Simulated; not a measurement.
TaRh3 (Cu3Au type), relaxed and computed with several functionals (plane waves, PAW).

| functional | a (Å) | ΔH_f (eV/atom) |
|---|---|---|
| LDA | 3.820 | -0.63 |
| r²SCAN | 3.864 | -0.65 |
| PBEsol | 3.846 | -0.62 |

Standing as an ambient phase not checked: TaRh3, Cu3Au type. All cells were relaxed under the symmetry of their starts (and spin orders); stability against distortions was not tested throughout. Rows with no word on spin ran without spin polarisation. Spin–orbit coupling is left out wherever it is not named.

Potentials: the later of the program's two PAW sets.

The program is a plane-wave DFT code.

Formation energies count from the lowest solids of the elements computed at the same level, not from gases.
